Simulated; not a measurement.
**FrLuS2 (space group R-3m, from a cell of CsLuS2)**

Computed with an electronic-structure code (plane waves, PAW, 600 eV cutoff): PBEsol, scalar-relativistic, no spin polarisation, Γ-centred 8×8×8 mesh, 0.05 eV Gaussian smearing; PAW files: the program's generated set soft_2.

```xyz
4
Lattice="1.9845 1.1457 8.0477 -1.9845 1.1457 8.0477 0.0000 -2.2915 8.0477" Properties=species:S:1:pos:R:3 pbc="T T T"
Fr    0.0000    0.0000    0.0000
Lu    0.0000    0.0000   12.0715
S     0.0000    0.0000   18.6962
S     0.0000    0.0000    5.4468
```

The start was a prototype's sites filled with these elements, not a measured cell.

The cell is relaxed to zero pressure at this level.

The cell has space group R-3m (read at 0.01 Å). In it the stress is -0.01, -0.01, 0.02, 0.00, 0.00, 0.00 GPa and the largest force component 0.001 eV/Å. Each change below starts from this cell, without further relaxation. Stress is in GPa, positive in compression, in the order xx, yy, zz, yz, xz, xy; energies are counted from the cell above.

Question: What happens when atom 3 (S) is moved by 0.02 Å along z?

Answer: The energy changes by 1.4 meV per cell, and the force on it along the shift is -0.137 eV/Å (−F/u = 6.83 eV/Å²). Stress: 0.14, 0.14, 0.15, 0.00, 0.00, 0.00.
| atom | Fx (eV/Å) | Fy | Fz |
| --- | --- | --- | --- |
| Fr1 | 0.000 | 0.000 | 0.004 |
| Lu2 | 0.000 | 0.000 | 0.084 |
| S3 | 0.000 | 0.000 | -0.137 |
| S4 | 0.000 | 0.000 | 0.048 |
In a harmonic crystal the energy would rise by −½F·u = ½ × 6.83 × 0.02² eV = 1.4 meV, which matches.

Question: What stress follows from an engineering strain of 1 % in xz, atoms carried along?

Answer: 0.00, -0.01, 0.03, 0.01, -0.43, -0.14 GPa; the energy changes by 1.5 meV per cell. The gap on the mesh goes from 1.79 eV to 1.78 eV.
| atom | Fx (eV/Å) | Fy | Fz |
| --- | --- | --- | --- |
| Fr1 | 0.000 | 0.000 | 0.000 |
| Lu2 | 0.000 | 0.000 | 0.000 |
| S3 | 0.053 | 0.000 | -0.002 |
| S4 | -0.053 | 0.000 | 0.002 |
The change of the stress over the strain gives a clamped-atom stiffness of about 43 GPa for this component.
In a harmonic crystal the energy would rise by V(½Cε² − σ₀ε), with σ₀ the stress of the unstrained cell, = 1.5 meV, which matches.

Kohn–Sham gaps of semilocal functionals lie under measured ones, often by a third or more. Spin–orbit coupling, which matters for such heavy elements, is left out.

Timing: 3 timed runs behind this (PBEsol single point; inputs of 4 atoms) took 13 to 35 s of wall time each, on 4 threads of Arm Neoverse V1 (where recorded). Launch command of the longest: `dft run input.yaml --threads 4 --pin off --max-ram 4096MiB --backend cpu --events-out ev --progress --plain --runs-dir out`. Some hosts were shared, so the times are rough. The program was a development build.
